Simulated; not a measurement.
A run. Input:

Input:
```yaml
crystal:
  lattice:
    - [6.450577574, 0.0, 0.0]
    - [0.0, 3.879885045, 0.0]
    - [0.0, 0.0, 7.3154942119]
  atoms:
    - { symbol: Zr, position: [0.5212353766, 0.75, 0.318043709] }
    - { symbol: Zr, position: [0.4787646234, 0.25, 0.681956291] }
    - { symbol: Zr, position: [0.9787646234, 0.25, 0.818043709] }
    - { symbol: Zr, position: [0.0212353766, 0.75, 0.181956291] }
    - { symbol: P, position: [0.7241715025, 0.25, 0.1205812532] }
    - { symbol: P, position: [0.2758284975, 0.75, 0.8794187468] }
    - { symbol: P, position: [0.7758284975, 0.75, 0.6205812532] }
    - { symbol: P, position: [0.2241715025, 0.25, 0.3794187468] }
    - { symbol: Ru, position: [0.3494299247, 0.25, 0.0609502006] }
    - { symbol: Ru, position: [0.6505700753, 0.75, 0.9390497994] }
    - { symbol: Ru, position: [0.1505700753, 0.75, 0.5609502006] }
    - { symbol: Ru, position: [0.8494299247, 0.25, 0.4390497994] }
kpoints:
  mp_grid: { grid: [7, 11, 6] }
hamiltonian:
  xc: r2scan
  pseudopotentials: { kind: paw }
scf:
  occupations: { method: gaussian, width: 0.05 }
relax:
  f_tol: 0.01
  max_steps: 60
  cell: { stress_tol: 0.015 }
output: { eigenvalues: true }
```

Output (shortened):

```
Pseudopotential: Zr, paw, valence charge 12
Pseudopotential: P, paw, valence charge 5
Pseudopotential: Ru, paw, valence charge 16
Functional definition: r2SCAN
Crystal: 12 atoms, lattice volume = 183.089 Å³
Basis set: ecut = 500 eV, 4647 PW (Γ), exchange–correlation on 192×120×216 points (64 copies of the dense FFT grid, shifted against one another)
Bands: 80, of which v1, the nominal top of the filled ones, is band 66 counted from 1 (65 counted from 0)
Symmetry: 8 space group operations
Space group: Pnma (ITA 62), of the structure as read, at distance tolerance 5.7e-5 Å
k-points: 96 of 462
SCF iter   1: F=—  HF=-43394.033337 eV  |F-HF|=—  |Δ(HF+E_count)|=         —  Δρ=1.02e-2  dr2=2.94e-1  dr2_τ=1.30e-1  ethr=1.77e-3  ⟨swp⟩=6.0  Hψ=28473  notcnv=0  defer=46
preconditioner: auto → Kerker (q_TF=auto, 2.584 Å⁻¹)
SCF iter   2: F=—  HF=-43394.248695 eV  |F-HF|=—  |Δ(HF+E_count)|=   2.15e-1  Δρ=5.83e-3  dr2=3.66e-2  dr2_τ=9.63e-3  ethr=2.23e-4  ⟨swp⟩=2.8  Hψ=14763  notcnv=0  defer=707
SCF iter   3: F=—  HF=-43394.254060 eV  |F-HF|=—  |Δ(HF+E_count)|=   5.36e-3  Δρ=2.64e-3  dr2=1.32e-2  dr2_τ=7.13e-4  ethr=2.77e-5  ⟨swp⟩=2.5  Hψ=12785  notcnv=0  defer=707
SCF iter   4: F=—  HF=-43394.255377 eV  |F-HF|=—  |Δ(HF+E_count)|=   1.32e-3  Δρ=5.46e-4  dr2=3.98e-4  dr2_τ=4.68e-5  ethr=1.00e-5  ⟨swp⟩=2.2  Hψ=10495  notcnv=0  defer=707
SCF iter   5: F=—  HF=-43394.255590 eV  |F-HF|=—  |Δ(HF+E_count)|=   2.12e-4  Δρ=2.46e-4  dr2=2.26e-4  dr2_τ=1.63e-5  ethr=3.02e-7  ⟨swp⟩=2.0  Hψ=11408  notcnv=0  defer=707
SCF iter   6: F=—  HF=-43394.255616 eV  |F-HF|=—  |Δ(HF+E_count)|=   2.57e-5  Δρ=7.01e-5  dr2=1.58e-5  dr2_τ=3.22e-7  ethr=1.72e-7  ⟨swp⟩=2.0  Hψ=8779  notcnv=0  defer=707
SCF iter   7: F=—  HF=-43394.255879 eV  |F-HF|=—  |Δ(HF+E_count)|=   2.64e-4  Δρ=1.40e-5  dr2=3.39e-7  dr2_τ=2.11e-8  ethr=1.20e-8  ⟨swp⟩=2.0  Hψ=10706  notcnv=0  defer=707
SCF iter   8: F=-43394.255880 eV  HF=-43394.255880 eV  |F-HF|=5.24e-10  |Δ(HF+E_count)|=   3.58e-7  Δρ=3.03e-6  dr2=1.92e-8  dr2_τ=2.30e-9  ethr=7.58e-11  ⟨swp⟩=11.1  Hψ=34288  notcnv=0
SCF 1 converged in 8 iterations: F = -43394.255880 eV  dr2 = 1.92e-8
relax step   1: F+E_penalty+E_count = -43394.25587956 eV  Δ(F+E_penalty+E_count) = +0.000e0 eV  max|allowed force component| = 1.372e-2 eV/Å  Δτ_max = 0.0000 Å  P = -0.005 GPa  Ω = 183.089 Å³  (8 SCF iters, dr2 threshold 1.00e-7 eV, accepted)
Crystal: 12 atoms, lattice volume = 183.097 Å³
iter 1 solved again at ethr=8.85e-7 eV; its pass at ethr=3.10e-3 eV (dr2=1.17e-3 eV) is discarded
SCF iter   1: F=—  HF=-43394.253114 eV  |F-HF|=—  |Δ(HF+E_count)|=         —  Δρ=4.97e-4  dr2=1.12e-3  dr2_τ=4.91e-3  ethr=8.85e-7  ⟨swp⟩=2.1  Hψ=25118  notcnv=0
preconditioner: auto → Kerker (q_TF=auto, 2.583 Å⁻¹)
SCF iter   2: F=—  HF=-43394.255442 eV  |F-HF|=—  |Δ(HF+E_count)|=   2.33e-3  Δρ=2.80e-4  dr2=2.69e-4  dr2_τ=1.54e-5  ethr=8.46e-7  ⟨swp⟩=2.0  Hψ=13615  notcnv=0
SCF iter   3: F=—  HF=-43394.255414 eV  |F-HF|=—  |Δ(HF+E_count)|=   2.88e-5  Δρ=1.42e-4  dr2=1.07e-4  dr2_τ=9.12e-6  ethr=2.04e-7  ⟨swp⟩=2.0  Hψ=10404  notcnv=0
SCF iter   4: F=—  HF=-43394.255397 eV  |F-HF|=—  |Δ(HF+E_count)|=   1.67e-5  Δρ=4.47e-5  dr2=4.58e-6  dr2_τ=2.04e-7  ethr=8.09e-8  ⟨swp⟩=2.0  Hψ=10502  notcnv=0
SCF iter   5: F=—  HF=-43394.255648 eV  |F-HF|=—  |Δ(HF+E_count)|=   2.51e-4  Δρ=2.20e-5  dr2=1.06e-6  dr2_τ=6.65e-8  ethr=3.47e-9  ⟨swp⟩=2.2  Hψ=11093  notcnv=0
SCF iter   6: F=—  HF=-43394.255648 eV  |F-HF|=—  |Δ(HF+E_count)|=   8.78e-8  Δρ=7.49e-6  dr2=1.16e-7  dr2_τ=4.02e-9  ethr=8.05e-10  ⟨swp⟩=2.9  Hψ=13510  notcnv=0
SCF iter   7: F=—  HF=-43394.255648 eV  |F-HF|=—  |Δ(HF+E_count)|=   2.47e-8  Δρ=2.53e-6  dr2=1.37e-8  dr2_τ=5.83e-10  ethr=8.76e-11  ⟨swp⟩=2.1  Hψ=11402  notcnv=0
SCF iter   8: F=-43394.255648 eV  HF=-43394.255648 eV  |F-HF|=4.22e-10  |Δ(HF+E_count)|=   3.59e-9  Δρ=8.74e-7  dr2=1.35e-9  dr2_τ=6.37e-11  ethr=8.91e-12  ⟨swp⟩=7.7  Hψ=28965  notcnv=0
SCF 2 converged in 8 iterations: F = -43394.255648 eV  dr2 = 1.35e-9
relax step   2: F+E_penalty+E_count = -43394.25564785 eV  Δ(F+E_penalty+E_count) = +2.317e-4 eV  max|allowed force component| = 4.283e-2 eV/Å  Δτ_max = 0.0044 Å  P = +0.017 GPa  Ω = 183.097 Å³  energy of the carried Pulay correction = -4.561e-6 eV  (8 SCF …
Crystal: 12 atoms, lattice volume = 183.094 Å³
iter 1 solved again at ethr=4.09e-7 eV; its pass at ethr=3.10e-3 eV (dr2=5.39e-4 eV) is discarded
SCF iter   1: F=—  HF=-43394.254426 eV  |F-HF|=—  |Δ(HF+E_count)|=         —  Δρ=3.55e-4  dr2=5.19e-4  dr2_τ=2.68e-3  ethr=4.09e-7  ⟨swp⟩=2.1  Hψ=24546  notcnv=0
preconditioner: auto → Kerker (q_TF=auto, 2.583 Å⁻¹)
SCF iter   2: F=—  HF=-43394.255726 eV  |F-HF|=—  |Δ(HF+E_count)|=   1.30e-3  Δρ=2.00e-4  dr2=1.28e-4  dr2_τ=7.45e-6  ethr=3.93e-7  ⟨swp⟩=2.0  Hψ=13629  notcnv=0
SCF iter   3: F=—  HF=-43394.255709 eV  |F-HF|=—  |Δ(HF+E_count)|=   1.73e-5  Δρ=9.81e-5  dr2=4.81e-5  dr2_τ=4.25e-6  ethr=9.67e-8  ⟨swp⟩=2.0  Hψ=10394  notcnv=0
SCF iter   4: F=—  HF=-43394.255702 eV  |F-HF|=—  |Δ(HF+E_count)|=   6.98e-6  Δρ=3.04e-5  dr2=2.06e-6  dr2_τ=1.21e-7  ethr=3.65e-8  ⟨swp⟩=2.0  Hψ=10513  notcnv=0
SCF iter   5: F=—  HF=-43394.255950 eV  |F-HF|=—  |Δ(HF+E_count)|=   2.48e-4  Δρ=1.53e-5  dr2=5.41e-7  dr2_τ=3.29e-8  ethr=1.56e-9  ⟨swp⟩=2.4  Hψ=11664  notcnv=0
SCF iter   6: F=—  HF=-43394.255950 eV  |F-HF|=—  |Δ(HF+E_count)|=   2.77e-8  Δρ=5.32e-6  dr2=5.07e-8  dr2_τ=1.99e-9  ethr=4.10e-10  ⟨swp⟩=2.7  Hψ=13088  notcnv=0
SCF iter   7: F=—  HF=-43394.255950 eV  |F-HF|=—  |Δ(HF+E_count)|=   1.18e-8  Δρ=1.73e-6  dr2=5.97e-9  dr2_τ=2.65e-10  ethr=3.84e-11  ⟨swp⟩=2.2  Hψ=11365  notcnv=0
SCF iter   8: F=—  HF=-43394.255950 eV  |F-HF|=—  |Δ(HF+E_count)|=   1.86e-9  Δρ=5.97e-7  dr2=6.12e-10  dr2_τ=2.92e-11  ethr=4.52e-12  ⟨swp⟩=2.0  Hψ=10879  notcnv=0
SCF iter  10: F=-43394.255950 eV  HF=-43394.255950 eV  |F-HF|=7.28e-12  |Δ(HF+E_count)|=  2.18e-11  Δρ=2.22e-8  dr2=7.02e-13  dr2_τ=7.52e-14  ethr=1.00e-12  ⟨swp⟩=9.0  Hψ=36864  notcnv=0
SCF 3 converged in 10 iterations: F = -43394.255950 eV  dr2 = 7.02e-13
relax step   3: F+E_penalty+E_count = -43394.25595003 eV  Δ(F+E_penalty+E_count) = -7.048e-5 eV  max|allowed force component| = 6.892e-3 eV/Å  Δτ_max = 0.0013 Å  P = +0.002 GPa  Ω = 183.094 Å³  energy of the carried Pulay correction = -2.913e-6 eV  (10 SCF iters, accepted)
Crystal: 12 atoms, lattice volume = 183.094 Å³
iter 1 solved again at ethr=2.55e-7 eV; its pass at ethr=3.10e-3 eV (dr2=3.37e-4 eV) is discarded
SCF iter   1: F=—  HF=-43394.255691 eV  |F-HF|=—  |Δ(HF+E_count)|=         —  Δρ=2.72e-5  dr2=2.41e-8  dr2_τ=6.37e-10  ethr=2.55e-7  ⟨swp⟩=3.1  Hψ=46724  notcnv=0
preconditioner: auto → Kerker (q_TF=auto, 2.583 Å⁻¹)
SCF iter   2: F=—  HF=-43394.255949 eV  |F-HF|=—  |Δ(HF+E_count)|=   2.58e-4  Δρ=1.37e-5  dr2=6.13e-9  dr2_τ=9.27e-8  ethr=1.82e-11  ⟨swp⟩=3.4  Hψ=20299  notcnv=0
SCF iter   3: F=—  HF=-43394.255952 eV  |F-HF|=—  |Δ(HF+E_count)|=   2.58e-6  Δρ=8.15e-7  dr2=6.16e-10  dr2_τ=5.38e-10  ethr=4.64e-12  ⟨swp⟩=2.0  Hψ=12013  notcnv=0
SCF iter   4: F=—  HF=-43394.255952 eV  |F-HF|=—  |Δ(HF+E_count)|=   6.00e-9  Δρ=1.84e-7  dr2=3.88e-11  dr2_τ=3.17e-11  ethr=1.00e-12  ⟨swp⟩=2.1  Hψ=9393  notcnv=0
SCF iter   5: F=-43394.255952 eV  HF=-43394.255952 eV  |F-HF|=0.00e0  |Δ(HF+E_count)|=  1.60e-10  Δρ=8.02e-8  dr2=5.57e-12  dr2_τ=1.53e-12  ethr=1.00e-12  ⟨swp⟩=6.7  Hψ=32833  notcnv=0
SCF 4 converged in 5 iterations: F = -43394.255952 eV  dr2 = 5.57e-12
relax step   4: F+E_penalty+E_count = -43394.25595167 eV  Δ(F+E_penalty+E_count) = -1.639e-6 eV  max|allowed force component| = 6.892e-3 eV/Å  Δτ_max = 0.0000 Å  P = +0.002 GPa  Ω = 183.094 Å³  stress off target by 4.02e-3 GPa  SCF on the basis re-selected at …
basis re-selected at this cell: Δ(F+E_penalty+E_count) = -1.639e-6 eV, ΔP =  0.000 GPa vs the last step
the relaxation is at rest under the 8 symmetry operations that the run kept from its start: a minimum is not shown …
SCF converged after 5 iterations
Stability not checked: this state was not tested for a lower state beside it, because too few of the mixer's solves of this state at the end of the SCF gave a …
Free energy (F): -43394.255952 eV
Harris-Foulkes:  -43394.255952 eV  (|F-HF|=0.00e0)
Internal energy: -43394.246596 eV  (E = F + TS)
E sigma→0 (E₀):  -43394.251274 eV
Entropy (-TS):   -0.009356 eV (-0.780 meV/atom)
Fermi energy:    17.879647 eV
--- Per-component energies (eV) ---
  E_band       = -666.274968
  E_kinetic    = 3703.253910
  E_local      = -9145.244518  (includes V_loc(G=0)·N_el)
  E_nonlocal   = 1817.066827
  E_hartree    = 3144.309681
  E_xc         = -1609.879677
  E_vxc        = -2197.482574  (∫ρ·V_xc dr)
  E_paw        = -28104.070746  (= ΣΔE_a)
  E_vpaw       = -1270.794545  (= ΣTr[D̂ρ^β])
  E_aug_tail   = 0.000398  (compensation charges beyond the density's cutoff)
  E_vtau       = 138.306204  (kinetic-family band-sum trace: ∫τ·v_τ [+ j·A + Jᵃ·Aᵃ] dr)
  E_ewald      = -13197.416312
  E_core_change = -2.266158  (= ΣΔE_core)
  E_smearing   = -0.009356  (= −TS)
  E_closure    = 0.000000  (closes the sum)
  Σ components = -43394.255952   (vs F -43394.255952, Δ=0.00e0)
  [band-id]    e_kinetic+e_local+e_nonlocal+2·e_hartree+e_vxc+e_vpaw+e_augmentation_tail+e_vtau = -666.274936   (vs E_band -666.274968, Δ=3.23e-5)
--- Forces (eV/Å), atoms counted from 1 ---
  atom   1  Zr     0.00057596     0.00000000     0.00208051
  atom   2  Zr    -0.00057596     0.00000000    -0.00208051
  atom   3  Zr    -0.00057596     0.00000000     0.00208051
  atom   4  Zr     0.00057596     0.00000000    -0.00208051
  atom   5  P     -0.00372653     0.00000000    -0.00689178
  atom   6  P      0.00372653     0.00000000     0.00689178
  atom   7  P      0.00372653     0.00000000    -0.00689178
  atom   8  P     -0.00372653     0.00000000     0.00689178
  atom   9  Ru     0.00376038     0.00000000    -0.00272768
  atom  10  Ru    -0.00376038     0.00000000     0.00272768
  atom  11  Ru    -0.00376038     0.00000000    -0.00272768
  atom  12  Ru     0.00376038     0.00000000     0.00272768
  max |Σ_I F_I| component: 2.17e-18 eV/Å
--- Stress (GPa, compression-positive) ---
        0.002118       0.000000       0.000000
        0.000000       0.004016       0.000000
        0.000000       0.000000       0.001053
  P = ⅓ Tr σ = 0.0024 GPa (0.024 kbar)
--- Band table (eV; the first three rows and the last of 96) ---
  k-point 0: bands = ["-56.7609", "-56.7607", "-56.7335", "-56.7335", "-32.7262", "-32.7002", "-32.6939", "-32.6636", "-26.1166", "-26.1147", "-26.1122", "-26.1092", "-26.0614", "-26.0558", "-26.0525", "-26.0503", "-25.9349", "-25.9327", "-25.9277", …
  k-point 1: bands = ["-56.7609", "-56.7607", "-56.7335", "-56.7335", "-32.7255", "-32.7062", "-32.6876", "-32.6646", "-26.1165", "-26.1149", "-26.1120", "-26.1094", "-26.0610", "-26.0562", "-26.0524", "-26.0505", "-25.9347", "-25.9328", "-25.9277", …
  k-point 2: bands = ["-56.7608", "-56.7607", "-56.7335", "-56.7335", "-32.7233", "-32.7135", "-32.6795", "-32.6676", "-26.1163", "-26.1154", "-26.1113", "-26.1099", "-26.0600", "-26.0572", "-26.0520", "-26.0509", "-25.9343", "-25.9332", "-25.9276", …
  k-point 95: bands = ["-56.7487", "-56.7487", "-56.7448", "-56.7448", "-32.6953", "-32.6953", "-32.6868", "-32.6868", "-26.1168", "-26.1168", "-26.1160", "-26.1160", "-26.0762", "-26.0762", "-26.0739", "-26.0739", "-25.9208", "-25.9208", "-25.9195", …
--- Relaxed structure (3 steps of the walk, 2 accepted, 1 SCFs on fresh bases) ---
  F+E_penalty+E_count = -43394.25595167 eV   max|allowed force component| = 6.892e-3 eV/Å   (the final SCF, on the basis selected at the relaxed cell)
  cell:  # Å, volume = 183.0937 Å³
    - [6.449970278029644, 0.0, 0.0]
    - [0.0, 3.880218799385237, 0.0]
    - [0.0, 0.0, 7.315762016616957]
  atoms:
    - { symbol: Zr, position: [0.5212269797684883, 0.75, 0.3178697863361541] }
    - { symbol: Zr, position: [0.4787730202315116, 0.25, 0.6821302136638461] }
    - { symbol: Zr, position: [0.9787730202315116, 0.25, 0.8178697863361539] }
    - { symbol: Zr, position: [0.021226979768488433, 0.75, 0.182130213663846] }
    - { symbol: P, position: [0.7241395200945154, 0.25, 0.12046031850587532] }
    - { symbol: P, position: [0.2758604799054845, 0.75, 0.8795396814941246] }
    - { symbol: P, position: [0.7758604799054847, 0.75, 0.6204603185058755] }
    - { symbol: P, position: [0.2241395200945155, 0.25, 0.37953968149412465] }
    - { symbol: Ru, position: [0.34946868727563446, 0.25, 0.06095953846390315] }
    - { symbol: Ru, position: [0.6505313127243656, 0.75, 0.9390404615360969] }
    - { symbol: Ru, position: [0.1505313127243655, 0.75, 0.5609595384639032] }
    - { symbol: Ru, position: [0.8494686872756345, 0.25, 0.4390404615360969] }
```

Cost: around 6 core-minutes (rough) on shared cores.

The first step of the workflow began from a Materials Project structure, measured or hypothetical; the Crystallography Open Database copy checked does not list it. Its standing as an ambient phase is unchecked. Symmetry was held in the r²SCAN relaxation; its stability against distortions is not shown here. No spin polarisation was allowed. Scalar-relativistic: spin–orbit coupling is off unless named, which matters more the heavier the elements.

Potentials: the later of the program's two PAW sets.

The program is a plane-wave DFT code.
